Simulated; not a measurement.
HfS (P-6m2), relaxed with PBE (plane waves, PAW): a = 3.397 Å, b = 3.397 Å, c = 3.453 Å, α = 90.00°, β = 90.00°, γ = 120.00°.

ΔH_f (eV/atom): -1.50

Problem. The same phase is relaxed and computed with r²SCAN in the same code. What are the cell and these values now?

Solution. a = b = 3.393 Å, c = 3.434 Å, α = β = 90.00°, γ = 120.00°.

* **ΔH_f (eV/atom)**: -1.69

Standing as an ambient phase not checked: HfS, P-6m2 (Hf on 1a, S on 1f). All cells were relaxed under the symmetry of their starts (and spin orders); stability against distortions was not tested throughout. Rows with no word on spin ran without spin polarisation. Spin–orbit coupling is left out wherever it is not named.

Potentials: the later of the program's two PAW sets.

The program is a plane-wave DFT code.

Formation energies count from the lowest solids of the elements computed at the same level, not from gases.
